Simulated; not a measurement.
A run. Input:

Input:
```yaml
crystal:
  lattice:
    - [2.8171006649, 1.6264538272, 4.0197912717]
    - [-2.8171006649, 1.6264538272, 4.0197912717]
    - [0.0, -3.2529076544, 4.0197912717]
  atoms:
    - { symbol: B, position: [0.5, 0.5, 0.5] }
    - { symbol: B, position: [0.8034373823, 0.3184358525, 0.8034373823] }
    - { symbol: B, position: [0.1965626177, 0.6815641475, 0.1965626177] }
    - { symbol: B, position: [0.8034373823, 0.8034373823, 0.3184358525] }
    - { symbol: B, position: [0.1965626177, 0.1965626177, 0.6815641475] }
    - { symbol: B, position: [0.3184358525, 0.8034373823, 0.8034373823] }
    - { symbol: B, position: [0.6815641475, 0.1965626177, 0.1965626177] }
    - { symbol: B, position: [0.0079369209, 0.3240234794, 0.0079369209] }
    - { symbol: B, position: [0.9920630791, 0.6759765206, 0.9920630791] }
    - { symbol: B, position: [0.0079369209, 0.0079369209, 0.3240234794] }
    - { symbol: B, position: [0.9920630791, 0.9920630791, 0.6759765206] }
    - { symbol: B, position: [0.3240234794, 0.0079369209, 0.0079369209] }
    - { symbol: B, position: [0.6759765206, 0.9920630791, 0.9920630791] }
    - { symbol: C, position: [0.6196768037, 0.6196768037, 0.6196768037] }
    - { symbol: C, position: [0.3803231963, 0.3803231963, 0.3803231963] }
kpoints:
  mp_grid: { grid: [9, 9, 9] }
basis: { xc_grid: 2 }
hamiltonian:
  xc: pbesol
  pseudopotentials: { kind: paw }
scf:
  occupations: { method: gaussian, width: 0.05 }
relax:
  f_tol: 0.002
  max_steps: 60
  cell: { stress_tol: 0.03 }
output: { eigenvalues: true }
```

Output (shortened):

```
Pseudopotential: B, paw, valence charge 3
Pseudopotential: C, paw, valence charge 4
Functional definition: PBEsol
Crystal: 15 atoms, lattice volume = 110.509 Å³
Basis set: ecut = 420 eV, 2179 PW (Γ), exchange–correlation on 72×72×72 points (8 copies of the dense FFT grid, shifted against one another)
Bands: 39, of which v1, the nominal top of the filled ones, is band 24 counted from 1 (23 counted from 0)
Symmetry: 12 space group operations
Space group: R-3m (ITA 166), of the structure as read, at distance tolerance 4.8e-5 Å
k-points: 85 of 729
SCF iter   1: F=—  HF=-2479.086652 eV  |F-HF|=—  |Δ(HF+E_count)|=         —  Δρ=8.37e-3  dr2=1.01e-1  ethr=1.77e-3  ⟨swp⟩=6.0  Hψ=15342  notcnv=0  defer=259
preconditioner: auto → Kerker (q_TF=auto, 2.366 Å⁻¹)
SCF iter   2: F=—  HF=-2479.064872 eV  |F-HF|=—  |Δ(HF+E_count)|=   2.18e-2  Δρ=4.58e-3  dr2=3.06e-2  ethr=2.15e-4  ⟨swp⟩=1.8  Hψ=4214  notcnv=0  defer=526
SCF iter   3: F=—  HF=-2479.056349 eV  |F-HF|=—  |Δ(HF+E_count)|=   8.52e-3  Δρ=6.90e-4  dr2=5.12e-4  ethr=6.52e-5  ⟨swp⟩=2.1  Hψ=4297  notcnv=0  defer=526
SCF iter   4: F=—  HF=-2479.056370 eV  |F-HF|=—  |Δ(HF+E_count)|=   2.11e-5  Δρ=1.98e-4  dr2=6.58e-5  ethr=1.09e-6  ⟨swp⟩=2.2  Hψ=4249  notcnv=0  defer=526
SCF iter   5: F=—  HF=-2479.056374 eV  |F-HF|=—  |Δ(HF+E_count)|=   3.77e-6  Δρ=4.92e-5  dr2=2.93e-6  ethr=1.40e-7  ⟨swp⟩=2.8  Hψ=4605  notcnv=0  defer=526
SCF iter   6: F=—  HF=-2479.056374 eV  |F-HF|=—  |Δ(HF+E_count)|=   6.16e-7  Δρ=1.23e-5  dr2=2.40e-7  ethr=6.23e-9  ⟨swp⟩=2.5  Hψ=4573  notcnv=0  defer=526
SCF iter   7: F=-2479.056374 eV  HF=-2479.056374 eV  |F-HF|=1.62e-9  |Δ(HF+E_count)|=   1.01e-8  Δρ=3.14e-6  dr2=9.74e-9  ethr=2.13e-10  ⟨swp⟩=11.3  Hψ=16385  notcnv=0
SCF 1 converged in 7 iterations: F = -2479.056374 eV  dr2 = 9.74e-9
relax step   1: F+E_penalty+E_count = -2479.05637424 eV  Δ(F+E_penalty+E_count) = +0.000e0 eV  max|allowed force component| = 4.426e-2 eV/Å  Δτ_max = 0.0000 Å  P = -0.033 GPa  Ω = 110.509 Å³  (7 SCF iters, dr2 threshold 1.00e-7 eV, accepted)
Crystal: 15 atoms, lattice volume = 110.516 Å³
iter 1 solved again at ethr=1.18e-7 eV; its pass at ethr=3.10e-3 eV (dr2=5.57e-5 eV) is discarded
SCF iter   1: F=—  HF=-2479.056559 eV  |F-HF|=—  |Δ(HF+E_count)|=         —  Δρ=2.28e-4  dr2=5.65e-5  ethr=1.18e-7  ⟨swp⟩=2.6  Hψ=11455  notcnv=0
preconditioner: auto → Kerker (q_TF=auto, 2.366 Å⁻¹)
SCF iter   2: F=—  HF=-2479.056546 eV  |F-HF|=—  |Δ(HF+E_count)|=   1.27e-5  Δρ=1.15e-4  dr2=1.46e-5  ethr=1.18e-7  ⟨swp⟩=1.0  Hψ=3315  notcnv=0
SCF iter   3: F=-2479.056541 eV  HF=-2479.056541 eV  |F-HF|=1.56e-8  |Δ(HF+E_count)|=   5.20e-6  Δρ=7.54e-6  dr2=5.34e-8  ethr=2.60e-10  ⟨swp⟩=7.0  Hψ=18456  notcnv=0
SCF 2 converged in 3 iterations: F = -2479.056541 eV  dr2 = 5.34e-8
relax step   2: F+E_penalty+E_count = -2479.05654088 eV  Δ(F+E_penalty+E_count) = -1.666e-4 eV  max|allowed force component| = 3.297e-2 eV/Å  Δτ_max = 0.0007 Å  P = -0.039 GPa  Ω = 110.516 Å³  energy of the carried Pulay correction = -1.699e-5 eV  (3 SCF …
Crystal: 15 atoms, lattice volume = 110.520 Å³
iter 1 solved again at ethr=1.09e-6 eV; its pass at ethr=3.10e-3 eV (dr2=5.12e-4 eV) is discarded
SCF iter   1: F=—  HF=-2479.056838 eV  |F-HF|=—  |Δ(HF+E_count)|=         —  Δρ=6.25e-4  dr2=5.17e-4  ethr=1.09e-6  ⟨swp⟩=1.6  Hψ=10191  notcnv=0
preconditioner: auto → Kerker (q_TF=auto, 2.366 Å⁻¹)
SCF iter   2: F=—  HF=-2479.056702 eV  |F-HF|=—  |Δ(HF+E_count)|=   1.36e-4  Δρ=3.20e-4  dr2=1.45e-4  ethr=1.09e-6  ⟨swp⟩=1.0  Hψ=3315  notcnv=0
SCF iter   3: F=—  HF=-2479.056646 eV  |F-HF|=—  |Δ(HF+E_count)|=   5.64e-5  Δρ=2.23e-5  dr2=7.14e-7  ethr=3.08e-7  ⟨swp⟩=2.4  Hψ=4705  notcnv=0
SCF iter   4: F=—  HF=-2479.056647 eV  |F-HF|=—  |Δ(HF+E_count)|=   1.12e-6  Δρ=7.00e-6  dr2=8.12e-8  ethr=1.45e-10  ⟨swp⟩=8.7  Hψ=17496  notcnv=0
SCF iter   5: F=-2479.056647 eV  HF=-2479.056647 eV  |F-HF|=6.31e-10  |Δ(HF+E_count)|=   1.06e-8  Δρ=1.93e-6  dr2=6.27e-9  ethr=1.45e-10  ⟨swp⟩=4.0  Hψ=8881  notcnv=0
SCF 3 converged in 5 iterations: F = -2479.056647 eV  dr2 = 6.27e-9
relax step   3: F+E_penalty+E_count = -2479.05664676 eV  Δ(F+E_penalty+E_count) = -1.059e-4 eV  max|allowed force component| = 1.341e-2 eV/Å  Δτ_max = 0.0017 Å  P = +0.018 GPa  Ω = 110.520 Å³  energy of the carried Pulay correction = -2.502e-5 eV  (5 SCF …
Crystal: 15 atoms, lattice volume = 110.520 Å³
iter 1 solved again at ethr=9.48e-8 eV; its pass at ethr=3.10e-3 eV (dr2=4.46e-5 eV) is discarded
SCF iter   1: F=—  HF=-2479.056691 eV  |F-HF|=—  |Δ(HF+E_count)|=         —  Δρ=1.72e-4  dr2=4.40e-5  ethr=9.48e-8  ⟨swp⟩=1.2  Hψ=10065  notcnv=0
preconditioner: auto → Kerker (q_TF=auto, 2.366 Å⁻¹)
SCF iter   2: F=—  HF=-2479.056683 eV  |F-HF|=—  |Δ(HF+E_count)|=   8.41e-6  Δρ=8.91e-5  dr2=1.27e-5  ethr=9.37e-8  ⟨swp⟩=1.0  Hψ=3315  notcnv=0
SCF iter   3: F=—  HF=-2479.056678 eV  |F-HF|=—  |Δ(HF+E_count)|=   5.04e-6  Δρ=6.35e-6  dr2=8.30e-8  ethr=2.71e-8  ⟨swp⟩=2.2  Hψ=4478  notcnv=0
SCF iter   4: F=-2479.056678 eV  HF=-2479.056678 eV  |F-HF|=3.15e-9  |Δ(HF+E_count)|=   2.00e-8  Δρ=2.11e-6  dr2=8.10e-9  ethr=4.30e-11  ⟨swp⟩=7.6  Hψ=14845  notcnv=0
SCF 4 converged in 4 iterations: F = -2479.056678 eV  dr2 = 8.10e-9
relax step   4: F+E_penalty+E_count = -2479.05667755 eV  Δ(F+E_penalty+E_count) = -3.079e-5 eV  max|allowed force component| = 8.335e-4 eV/Å  Δτ_max = 0.0004 Å  P = -0.005 GPa  Ω = 110.520 Å³  energy of the carried Pulay correction = -2.576e-5 eV  (4 SCF …
Crystal: 15 atoms, lattice volume = 110.520 Å³
iter 1 solved again at ethr=2.28e-7 eV; its pass at ethr=3.10e-3 eV (dr2=1.07e-4 eV) is discarded
SCF iter   1: F=—  HF=-2479.056715 eV  |F-HF|=—  |Δ(HF+E_count)|=         —  Δρ=3.58e-6  dr2=1.03e-8  ethr=2.28e-7  ⟨swp⟩=3.1  Hψ=25418  notcnv=0
preconditioner: auto → Kerker (q_TF=auto, 2.366 Å⁻¹)
SCF iter   2: F=—  HF=-2479.056717 eV  |F-HF|=—  |Δ(HF+E_count)|=   2.01e-6  Δρ=1.99e-6  dr2=3.98e-9  ethr=2.19e-11  ⟨swp⟩=3.0  Hψ=6607  notcnv=0
SCF iter   3: F=—  HF=-2479.056717 eV  |F-HF|=—  |Δ(HF+E_count)|=  3.64e-10  Δρ=4.96e-7  dr2=4.00e-10  ethr=8.46e-12  ⟨swp⟩=2.1  Hψ=4850  notcnv=0
SCF iter   4: F=-2479.056717 eV  HF=-2479.056717 eV  |F-HF|=1.23e-11  |Δ(HF+E_count)|=  3.09e-11  Δρ=2.67e-7  dr2=4.38e-11  ethr=1.00e-12  ⟨swp⟩=4.1  Hψ=12466  notcnv=0
the search or the solves at the SCF's close seem to have found levels that the self-consistency loop had missed (the run counts 1) …
SCF 5 converged in 4 iterations: F = -2479.056717 eV  dr2 = 4.38e-11
relax step   5: F+E_penalty+E_count = -2479.05671718 eV  Δ(F+E_penalty+E_count) = -3.963e-5 eV  max|allowed force component| = 8.661e-4 eV/Å  Δτ_max = 0.0000 Å  P = -0.004 GPa  Ω = 110.520 Å³  stress off target by 8.61e-3 GPa  SCF on the basis re-selected at …
basis re-selected at this cell: Δ(F+E_penalty+E_count) = -3.963e-5 eV, ΔP = +0.001 GPa vs the last step
the relaxation is at rest under the 12 symmetry operations that the run kept from its start: a minimum is not shown …
SCF converged after 4 iterations
Stability not checked: this state was not tested for a lower state beside it, because too few of the mixer's solves of this state at the end of the SCF gave a …
Free energy (F): -2479.056717 eV
Harris-Foulkes:  -2479.056717 eV  (|F-HF|=1.23e-11)
Internal energy: -2479.052554 eV  (E = F + TS)
E sigma→0 (E₀):  -2479.054636 eV
Entropy (-TS):   -0.004163 eV (-0.278 meV/atom)
Fermi energy:    7.615740 eV
--- Per-component energies (eV) ---
  E_band       = 95.417124
  E_kinetic    = 826.295717
  E_local      = -613.759480  (includes V_loc(G=0)·N_el)
  E_nonlocal   = 205.449095
  E_hartree    = 172.641467
  E_xc         = -514.692387
  E_vxc        = -618.351699  (∫ρ·V_xc dr)
  E_paw        = -1172.549103  (= ΣΔE_a)
  E_vpaw       = -49.499518  (= ΣTr[D̂ρ^β])
  E_aug_tail   = -0.000019  (compensation charges beyond the density's cutoff)
  E_ewald      = -1382.671286
  E_core_change = 0.233443  (= ΣΔE_core)
  E_smearing   = -0.004163  (= −TS)
  E_closure    = 0.000000  (closes the sum)
  Σ components = -2479.056717   (vs F -2479.056717, Δ=0.00e0)
  [band-id]    e_kinetic+e_local+e_nonlocal+2·e_hartree+e_vxc+e_vpaw+e_augmentation_tail = 95.417030   (vs E_band 95.417124, Δ=-9.39e-5)
--- Forces (eV/Å), atoms counted from 1 ---
  atom   1  B      0.00000000     0.00000000     0.00000000
  atom   2  B      0.00075008    -0.00043306     0.00018307
  atom   3  B     -0.00075008     0.00043306    -0.00018307
  atom   4  B      0.00000000     0.00086612     0.00018307
  atom   5  B      0.00000000    -0.00086612    -0.00018307
  atom   6  B     -0.00075008    -0.00043306     0.00018307
  atom   7  B      0.00075008     0.00043306    -0.00018307
  atom   8  B     -0.00005491     0.00003170    -0.00050735
  atom   9  B      0.00005491    -0.00003170     0.00050735
  atom  10  B      0.00000000    -0.00006340    -0.00050735
  atom  11  B      0.00000000     0.00006340     0.00050735
  atom  12  B      0.00005491     0.00003170    -0.00050735
  atom  13  B     -0.00005491    -0.00003170     0.00050735
  atom  14  C      0.00000000     0.00000000     0.00056151
  atom  15  C      0.00000000     0.00000000    -0.00056151
  max |Σ_I F_I| component: 9.22e-18 eV/Å
--- Stress (GPa, compression-positive) ---
       -0.001744       0.000000       0.000000
        0.000000      -0.001744       0.000000
        0.000000       0.000000      -0.008613
  P = ⅓ Tr σ = -0.0040 GPa (-0.040 kbar)
--- Band table (eV; the first three rows and the last of 85) ---
  k-point 0: bands = ["-7.4727", "-4.4481", "-4.1388", "-2.1478", "-2.1478", "-1.4754", "0.1929", "0.1929", "1.1666", "1.3075", "1.3075", "2.2643", "2.4712", "2.4712", "2.6797", "5.2903", "5.2903", "5.8891", "6.3634", "6.6012", "7.0341", "7.0341", "7.9382", …
  k-point 1: bands = ["-7.4143", "-4.6016", "-4.1667", "-2.1672", "-2.0999", "-1.5725", "0.3135", "0.3439", "1.0492", "1.1832", "1.3894", "1.8758", "2.7864", "2.9070", "3.0558", "4.8070", "5.2817", "6.0417", "6.1937", "6.5443", "6.8773", "7.1214", "7.7852", …
  k-point 2: bands = ["-7.2415", "-4.9988", "-4.2283", "-2.2099", "-1.9716", "-1.7581", "0.4533", "0.6349", "0.6503", "1.2343", "1.4891", "2.1723", "3.3067", "3.3656", "3.4810", "4.5057", "5.0240", "5.7755", "5.9810", "6.4282", "6.7326", "7.0739", "7.3771", …
  k-point 84: bands = ["-6.6597", "-5.3680", "-4.2539", "-3.0169", "-2.4205", "-2.2568", "-0.4712", "-0.2908", "1.3744", "2.1490", "2.4891", "3.4757", "4.2421", "4.2897", "4.7279", "5.0769", "5.1363", "5.2996", "6.0233", "6.0295", "6.8050", "7.0079", …
--- Relaxed structure (4 steps of the walk, 4 accepted, 1 SCFs on fresh bases) ---
  F+E_penalty+E_count = -2479.05671718 eV   max|allowed force component| = 8.661e-4 eV/Å   (the final SCF, on the basis selected at the relaxed cell)
  cell:  # Å, volume = 110.5199 Å³
    - [2.8178645159922935, 1.6268948368480456, 4.017997131933299]
    - [-2.8178645159922935, 1.6268948368480456, 4.017997131933299]
    - [0.0, -3.2537896736960907, 4.017997131933299]
  atoms:
    - { symbol: B, position: [0.4999999999999999, 0.4999999999999999, 0.49999999999999994] }
    - { symbol: B, position: [0.8034018298216092, 0.31846044553523334, 0.8034018298216092] }
    - { symbol: B, position: [0.1965981701783906, 0.6815395544647664, 0.1965981701783906] }
    - { symbol: B, position: [0.8034018298216092, 0.8034018298216092, 0.3184604455352334] }
    - { symbol: B, position: [0.1965981701783906, 0.1965981701783906, 0.6815395544647664] }
    - { symbol: B, position: [0.31846044553523334, 0.8034018298216092, 0.8034018298216092] }
    - { symbol: B, position: [0.6815395544647664, 0.1965981701783906, 0.1965981701783906] }
    - { symbol: B, position: [0.008086763350023105, 0.3235898703376091, 0.00808676335002316] }
    - { symbol: B, position: [0.9919132366499768, 0.6764101296623908, 0.9919132366499768] }
    - { symbol: B, position: [0.008086763350023174, 0.008086763350023174, 0.323589870337609] }
    - { symbol: B, position: [0.9919132366499768, 0.9919132366499768, 0.6764101296623908] }
    - { symbol: B, position: [0.3235898703376091, 0.008086763350023105, 0.00808676335002316] }
    - { symbol: B, position: [0.6764101296623908, 0.9919132366499768, 0.9919132366499768] }
    - { symbol: C, position: [0.6196567532881517, 0.6196567532881517, 0.6196567532881518] }
    - { symbol: C, position: [0.3803432467118482, 0.3803432467118482, 0.38034324671184827] }
```

Cost: around 110 core-seconds (rough) on shared cores.

The first step of the workflow began from a Materials Project structure, measured or hypothetical; the Crystallography Open Database copy checked does not list it. Its standing as an ambient phase is unchecked. The cell was relaxed with PBEsol under the symmetry of its start; its stability against distortions is not shown here.

Potentials: the later of the program's two PAW sets.

The program is a plane-wave DFT code.
